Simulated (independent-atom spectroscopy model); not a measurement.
**X-ray reflectivity of ZrO₂ / GaN**

Calculated: specular X-ray reflectivity by Parratt recursion with Névot-Croce roughness and Henke factors; no beam divergence or background; θ is the grazing angle of incidence, not 2θ. Photon energy 8047.8 eV; layers from the top.

| layer | density (g/cm³) | thickness (nm) | roughness of its top (nm) |
| --- | --- | --- | --- |
| ZrO₂ | 5.31 | 5.96 | 0.79 |
| GaN | 6.15 | substrate | 0.88 |

| θ (°) | log₁₀ R |
| --- | --- |
| 0.1 | -0.01 |
| 0.15 | -0.02 |
| 0.2 | -0.03 |
| 0.25 | -0.04 |
| 0.3 | -0.07 |
| 0.35 | -0.66 |
| 0.4 | -1.37 |
| 0.45 | -1.77 |
| 0.5 | -2.02 |
| 0.55 | -2.20 |
| 0.6 | -2.35 |
| 0.65 | -2.49 |
| 0.7 | -2.64 |
| 0.75 | -2.79 |
| 0.8 | -2.95 |
| 0.85 | -3.13 |
| 0.9 | -3.31 |
| 0.95 | -3.50 |
| 1 | -3.70 |
| 1.05 | -3.88 |
| 1.1 | -4.05 |
| 1.15 | -4.19 |
| 1.2 | -4.32 |
| 1.25 | -4.42 |
| 1.3 | -4.53 |
| 1.35 | -4.63 |
| 1.4 | -4.74 |
| 1.45 | -4.87 |
| 1.5 | -5.01 |
| 1.55 | -5.16 |
| 1.6 | -5.32 |
| 1.65 | -5.49 |
| 1.7 | -5.67 |
| 1.75 | -5.84 |
| 1.8 | -6.01 |
| 1.85 | -6.17 |
| 1.9 | -6.31 |
| 1.95 | -6.44 |
| 2 | -6.57 |
| 2.05 | -6.70 |

The reflectivity stays below one half from 0.35° on. Away from its ends the grid shows no minima deeper than 0.02 in log₁₀ R, and log₁₀ R is -6.7 at 2.05°.
